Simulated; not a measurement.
# All-electron DFT: Pa3O

This is generated Pa3O in the Cu3Au structure, strained and with atoms displaced.

Method: DFT, PBE, all-electron full-potential LAPW, scalar-relativistic, point nucleus (development build). k-points 2×2×2 (shift 0.5, 0.5, 0.5 mesh steps), Fermi–Dirac smearing of 0.15 eV. The mesh is coarse, so the numbers hold for this sampling and aren't converged over the zone. In metals such a mesh can move stress, forces and moments by their own size. No spin polarisation. So it leaves out the moments that atoms of Pa often carry. Open f shells can end in other states. Labels count atoms in the order given.

Lattice vectors (Å):
```
4.4810 0.1008 0.0043
0.1008 4.3773 0.0336
0.0043 0.0336 4.2385
```

| atom | x | y | z (fractional) |
| --- | --- | --- | --- |
| O1 | 0.9379 | 0.6865 | 0.2630 |
| Pa2 | 0.9213 | 0.2063 | 0.7421 |
| Pa3 | 0.4281 | 0.6654 | 0.7688 |
| Pa4 | 0.4077 | 0.1494 | 0.2636 |

| atom | Fx (eV/Å) | Fy (eV/Å) | Fz (eV/Å) |
| --- | --- | --- | --- |
| O1 | 0.277 | 0.224 | 0.043 |
| Pa2 | -0.338 | 0.567 | -0.217 |
| Pa3 | 0.318 | -0.131 | 0.141 |
| Pa4 | -0.257 | -0.660 | 0.033 |

Stress (GPa; xx, yy, zz, yz, xz, xy; compression positive): -1.53, -6.43, -12.10, 0.63, -0.34, 1.97.

```json
{
  "All-electron free energy E − TS (its zero hangs on the relativistic scheme and nucleus)": "-2222980.662 eV",
  "Pressure": "-6.69 GPa",
  "Largest force": "0.709 eV/Å"
}
```

Question: The same cell and mesh under r2SCAN by all-electron PAW datasets generated for the cell without frozen cores, scalar-relativistic, point nucleus: what changes?

Answer: Against PBE, the pressure decreases by 2.86 GPa to -9.55 GPa, and the forces move by 0.206 eV/Å (r.m.s. over the atoms).

Forces (eV/Å): O1 (0.316, 0.281, 0.060); Pa2 (-0.436, 0.810, -0.312); Pa3 (0.478, -0.241, 0.169); Pa4 (-0.359, -0.850, 0.083).

Question: Now LDA (PW92) by all-electron full-potential LAPW, scalar-relativistic, point nucleus at the same geometry. How do the results move?

Answer: Beside PBE, the pressure drops by 7.79 GPa to -14.48 GPa, and the forces move by 0.044 eV/Å (r.m.s. over the atoms).

Forces (eV/Å): O1 (0.306, 0.214, 0.062); Pa2 (-0.308, 0.606, -0.253); Pa3 (0.297, -0.143, 0.140); Pa4 (-0.295, -0.676, 0.050).
